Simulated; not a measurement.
A plane-wave DFT run (scalar-relativistic PAW potentials unless the input names others): input and command.

```yaml
crystal:
  lattice:
    - [4.2385717638, 0.0, 0.0]
    - [0.0, 4.2385717638, 0.0]
    - [0.0, 0.0, 5.806965662]
  atoms:
    - { symbol: Li, position: [0.0, 0.0, 0.2265955236] }
    - { symbol: P, position: [0.5, 0.5, 0.6453099999] }
    - { symbol: S, position: [0.5, 0.5, 0.9862917337] }
    - { symbol: S, position: [0.0, 0.5, 0.4918513714] }
    - { symbol: S, position: [0.5, 0.0, 0.4918513714] }
basis:
  ecutwfc: 420
kpoints:
  mp_grid: { grid: [10, 10, 8] }
hamiltonian:
  xc: pbe
scf:
  occupations: { method: gaussian, width: 0.1 }
  max_iter: 5
output:
  forces: true
  eigenvalues: true
  stress: true
```

```bash
dft run input.yaml --threads 1 --pin off --max-ram 2560MiB --backend cpu --events-out ev --progress --plain --runs-dir out
```

Abridged log:
```
Pseudopotentials: kind: paw
Pseudopotential: Li, paw, valence charge 3, recommended cutoff 420 eV (normal)
Pseudopotential: P, paw, valence charge 5, recommended cutoff 420 eV (normal)
Pseudopotential: S, paw, valence charge 6, recommended cutoff 420 eV (normal)
Functional definition: PBE
Crystal: 5 atoms, lattice volume = 104.325 Å³
Basis set: ecut = 420 eV, 2011 PW (Γ), exchange–correlation on 60×60×80 points (8 copies of the dense FFT grid, shifted against one another)
Bands: 18, of which v1, the nominal top of the filled ones, is band 13 counted from 1 (12 counted from 0)
Symmetry: 8 space group operations
Space group: P4mm (ITA 99), of the structure as read, at distance tolerance 4.7e-5 Å
k-points: 105 of 800 (time reversal used)
Initial density: superposition of atomic densities (neutral atoms: chi_scale 0, normalization atom), corrected by the library's trained network
Initial wavefunctions: pseudopotential atomic-orbital guess
Functional: x = pbe(κ = 0.804, μ = 0.21951497), c = pbe(β = 0.06672455)
SCF iter   1: F=—  HF=-3667.881242 eV  |F-HF|=—  |Δ(HF+E_count)|=         —  Δρ=4.46e-3  dr2=5.64e-2  ethr=1.77e-3  ⟨swp⟩=6.5  Hψ=11350  notcnv=0
SCF iter   2: F=—  HF=-3667.867884 eV  |F-HF|=—  |Δ(HF+E_count)|=   1.34e-2  Δρ=1.80e-3  dr2=6.43e-3  ethr=2.17e-4  ⟨swp⟩=2.1  Hψ=3211  notcnv=0
SCF iter   3: F=—  HF=-3667.866703 eV  |F-HF|=—  |Δ(HF+E_count)|=   1.18e-3  Δρ=7.20e-4  dr2=1.17e-3  ethr=2.47e-5  ⟨swp⟩=5.6  Hψ=13076  notcnv=0
SCF iter   4: F=—  HF=-3667.866586 eV  |F-HF|=—  |Δ(HF+E_count)|=   1.16e-4  Δρ=2.09e-4  dr2=1.18e-4  ethr=4.48e-6  ⟨swp⟩=4.1  Hψ=10667  notcnv=0
SCF iter   5: F=—  HF=-3667.866812 eV  |F-HF|=—  |Δ(HF+E_count)|=   2.25e-4  Δρ=9.44e-5  dr2=1.45e-5  ethr=4.53e-7  ⟨swp⟩=3.2  Hψ=8881  notcnv=0
```

**Question.** Find the fault.

**Answer.** The fault is too few SCF iterations (scf.max_iter: not typed → 5, the first being the value of the sound run). Setting it back cures it. The log, from which this was withheld above, says: «Error: did not converge after 5 iterations: dr2 = 1.45e-5 (threshold 1.00e-7), under the density mixer `msr1`, which `scf.mixing.algorithm: auto` chose by the deck's other keys (type `scf.mixing.algorithm: msr1` to keep it); raise `scf.max_iter`, which need not help a stalled SCF, or adjust the mixing (`scf.mixing`) or, under a smearing, its width (`scf.occupations.width` …» The run stopped without converging. A reference run on usual settings, whose relaxation ended at this geometry, converged, and the end of its own relaxation has pressure 0.00 GPa, largest force 0.004 eV/Å, no gap on the mesh.

The run took 21 s on 1 thread of Arm Neoverse V1, on a shared host, peak memory 0.39 GiB.